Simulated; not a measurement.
A run. Input:

Input:
```yaml
crystal:
  lattice:
    - [2.5932494168, 1.4972132489, 9.3336945379]
    - [-2.5932494168, 1.4972132489, 9.3336945379]
    - [0.0, -2.9944264978, 9.3336945379]
  atoms:
    - { symbol: W, position: [0.0894682381, 0.0894682381, 0.5858937522] }
    - { symbol: W, position: [0.5858937522, 0.0894682381, 0.0894682381] }
    - { symbol: W, position: [0.0894682381, 0.5858937522, 0.0894682381] }
    - { symbol: W, position: [0.4141062478, 0.9105317619, 0.9105317619] }
    - { symbol: W, position: [0.9105317619, 0.9105317619, 0.4141062478] }
    - { symbol: W, position: [0.9105317619, 0.4141062478, 0.9105317619] }
    - { symbol: W, position: [0.1673444368, 0.1673444368, 0.1673444368] }
    - { symbol: W, position: [0.8326555632, 0.8326555632, 0.8326555632] }
    - { symbol: W, position: [0.0, 0.0, 0.0] }
    - { symbol: W, position: [0.4544824081, 0.4544824081, 0.4544824081] }
    - { symbol: W, position: [0.5455175919, 0.5455175919, 0.5455175919] }
    - { symbol: W, position: [0.3473012146, 0.3473012146, 0.3473012146] }
    - { symbol: W, position: [0.6526987854, 0.6526987854, 0.6526987854] }
kpoints:
  mp_grid: { grid: [9, 9, 9] }
  band_path:
    path:
      - [[0.0, 0.0, 0.0], [0.5, 0.5, 0.5], [0.8161791954, 0.1838208046, 0.5]]  # Γ-T-H_2
      - [[0.5, -0.1838208046, 0.1838208046], [0.5, 0.0, 0.0], [0.0, 0.0, 0.0], [0.3419104023, -0.3419104023, 0.0]]  # H_0-L-Γ-S_0
      - [[0.6580895977, 0.0, 0.3419104023], [0.5, 0.0, 0.5], [0.0, 0.0, 0.0]]  # S_2-F-Γ
    npoints: 9
basis: { xc_grid: 2 }
hamiltonian:
  xc: pbe
  pseudopotentials: { kind: paw }
scf:
  n_extra_bands: 26
  convergence: { dr2_threshold: 0.0000000001 }
  occupations: { method: gaussian, width: 0.1 }
checkpoint: { write: metal.run }
output:
  forces: true
  stress: true
  eigenvalues: true
  cutoff_correction: 700 eV
  dos:
    e_range: [-15.0, 12.0]
    de: 0.05
    nscf_kmesh: { grid: [14, 14, 14] }
    projected: { site_lists: { cell: [W] } }
```

Output (shortened):

```
basis.fft_grid_basis auto: the FFT boxes are laid along the combinations [[1, 0, -1], [0, 1, -1], [0, 0, 1]] of the cell's own vectors, 5.186, 5.186 and 9.802 …
Pseudopotential: W, paw, valence charge 14
Functional definition: PBE
Crystal: 13 atoms, lattice volume = 217.437 Å³
Basis set: ecut = 420 eV, 4237 PW (Γ), FFT grids on a1−a3, a2−a3, a3, exchange–correlation on 72×72×144 points (8 copies of the dense FFT grid, shifted against one another)
Bands: 117, of which v1, the nominal top of the filled ones, is band 91 counted from 1 (90 counted from 0)
Symmetry: 12 space group operations
Space group: R-3m (ITA 166), of the structure as read, at distance tolerance 6.0e-5 Å
k-points: 85 of 729
SCF iter   1: F=—  HF=-134998.126319 eV  |F-HF|=—  |Δ(HF+E_count)|=         —  Δρ=6.51e-3  dr2=4.46e-1  ethr=1.77e-3  ⟨swp⟩=5.0  Hψ=37025  notcnv=0  defer=211
preconditioner: auto → Kerker (q_TF=auto, 2.649 Å⁻¹)
SCF iter   2: F=—  HF=-134998.108201 eV  |F-HF|=—  |Δ(HF+E_count)|=   1.81e-2  Δρ=3.78e-3  dr2=1.61e-1  ethr=2.45e-4  ⟨swp⟩=1.0  Hψ=11475  notcnv=0  defer=280
SCF iter   3: F=—  HF=-134998.098134 eV  |F-HF|=—  |Δ(HF+E_count)|=   1.01e-2  Δρ=4.22e-4  dr2=1.05e-3  ethr=8.84e-5  ⟨swp⟩=2.0  Hψ=9024  notcnv=0  defer=280
SCF iter   4: F=—  HF=-134998.097960 eV  |F-HF|=—  |Δ(HF+E_count)|=   1.74e-4  Δρ=1.02e-4  dr2=7.50e-5  ethr=5.74e-7  ⟨swp⟩=2.0  Hψ=11845  notcnv=0  defer=280
SCF iter   5: F=—  HF=-134998.097933 eV  |F-HF|=—  |Δ(HF+E_count)|=   2.70e-5  Δρ=2.91e-5  dr2=2.23e-6  ethr=4.12e-8  ⟨swp⟩=2.1  Hψ=10246  notcnv=0  defer=280
SCF iter   6: F=—  HF=-134998.097887 eV  |F-HF|=—  |Δ(HF+E_count)|=   4.61e-5  Δρ=5.10e-6  dr2=4.91e-8  ethr=1.23e-9  ⟨swp⟩=2.0  Hψ=12486  notcnv=0  defer=283
SCF iter   7: F=—  HF=-134998.097887 eV  |F-HF|=—  |Δ(HF+E_count)|=   1.66e-9  Δρ=7.93e-7  dr2=1.54e-9  ethr=2.70e-11  ⟨swp⟩=2.0  Hψ=11742  notcnv=0  defer=283
SCF iter   8: F=-134998.097887 eV  HF=-134998.097887 eV  |F-HF|=2.91e-11  |Δ(HF+E_count)|=  2.91e-11  Δρ=1.24e-7  dr2=3.17e-11  ethr=1.00e-12  ⟨swp⟩=10.5  Hψ=45178  notcnv=0
SCF 1 converged in 8 iterations: F = -134998.097887 eV  dr2 = 3.17e-11
NSCF: frozen V_eff on 66 k-points
NSCF: frozen V_eff on 288 k-points
SCF converged after 8 iterations
Free energy (F): -134998.097887 eV
Harris-Foulkes:  -134998.097887 eV  (|F-HF|=2.91e-11)
Internal energy: -134998.023398 eV  (E = F + TS)
E sigma→0 (E₀):  -134998.060642 eV
Entropy (-TS):   -0.074489 eV (-5.730 meV/atom)
Estimated correction to a cutoff of 700 eV: -0.017207 eV
Fermi energy:    20.984824 eV
--- Per-component energies (eV) ---
  E_band       = -1297.349702
  E_kinetic    = 5836.603151
  E_local      = -8640.131003  (includes V_loc(G=0)·N_el)
  E_nonlocal   = 7.786225
  E_hartree    = 3109.068082
  E_xc         = -3464.002742
  E_vxc        = -3096.040837  (∫ρ·V_xc dr)
  E_paw        = -111311.741960  (= ΣΔE_a)
  E_vpaw       = -1623.702617  (= ΣTr[D̂ρ^β])
  E_aug_tail   = -0.000759  (compensation charges beyond the density's cutoff)
  E_ewald      = -20535.604392
  E_smearing   = -0.074489  (= −TS)
  E_closure    = 0.000000  (closes the sum)
  Σ components = -134998.097887   (vs F -134998.097887, Δ=0.00e0)
  [band-id]    e_kinetic+e_local+e_nonlocal+2·e_hartree+e_vxc+e_vpaw+e_augmentation_tail = -1297.349675   (vs E_band -1297.349702, Δ=2.74e-5)
--- Forces (eV/Å), atoms counted from 1 ---
  atom   1  W      0.00000000     0.00593780     0.00012764
  atom   2  W     -0.00514229    -0.00296890     0.00012764
  atom   3  W      0.00514229    -0.00296890     0.00012764
  atom   4  W      0.00514229     0.00296890    -0.00012764
  atom   5  W      0.00000000    -0.00593780    -0.00012764
  atom   6  W     -0.00514229     0.00296890    -0.00012764
  atom   7  W      0.00000000     0.00000000     0.00147391
  atom   8  W      0.00000000     0.00000000    -0.00147391
  atom   9  W      0.00000000     0.00000000     0.00000000
  atom  10  W      0.00000000     0.00000000    -0.00698884
  atom  11  W      0.00000000     0.00000000     0.00698884
  atom  12  W      0.00000000     0.00000000     0.00292150
  atom  13  W      0.00000000     0.00000000    -0.00292150
  max |Σ_I F_I| component: 6.51e-18 eV/Å
--- Stress (GPa, compression-positive) ---
       -0.011016       0.000000       0.000000
        0.000000      -0.011016       0.000000
        0.000000       0.000000      -0.002157
  P = ⅓ Tr σ = -0.0081 GPa (-0.081 kbar)
--- Band table (eV; the first three rows and the last of 85) ---
  k-point 0: bands = ["-53.2853", "-53.2674", "-53.1178", "-53.0890", "-52.7336", "-52.6863", "-52.6676", "-52.6246", "-52.5403", "-52.4844", "-52.4844", "-52.4844", "-52.4844", "-18.1758", "-18.1181", "-17.6560", "-17.5870", "-17.5870", "-17.5640", …
  k-point 1: bands = ["-53.2848", "-53.2679", "-53.1170", "-53.0898", "-52.7318", "-52.6828", "-52.6648", "-52.6239", "-52.5416", "-52.4891", "-52.4877", "-52.4844", "-52.4844", "-18.1388", "-18.0788", "-17.6496", "-17.5875", "-17.5860", "-17.5532", …
  k-point 2: bands = ["-53.2833", "-53.2692", "-53.1147", "-53.0919", "-52.7276", "-52.6732", "-52.6564", "-52.6212", "-52.5461", "-52.5024", "-52.4958", "-52.4844", "-52.4844", "-18.0378", "-17.9731", "-17.6318", "-17.5879", "-17.5707", "-17.5421", …
  k-point 84: bands = ["-53.2848", "-53.2679", "-53.1170", "-53.0898", "-52.7298", "-52.6944", "-52.6442", "-52.6352", "-52.5412", "-52.4892", "-52.4877", "-52.4844", "-52.4844", "-18.1770", "-18.0276", "-17.5950", "-17.5940", "-17.5781", "-17.5363", …
```

Cost: very roughly 10 core-minutes on shared cores.

The start of the workflow was typed in or built on a structure type; neither database checked (COD, Materials Project) lists it. It is not the phase usual at ambient conditions (space group No. 229). The PBE relaxation kept the symmetry of its start; its stability against distortions is not shown here. No spin polarisation was allowed. Spin–orbit coupling is left out wherever it is not named.

Potentials: the later of the program's two PAW sets.

The program is a plane-wave DFT code.
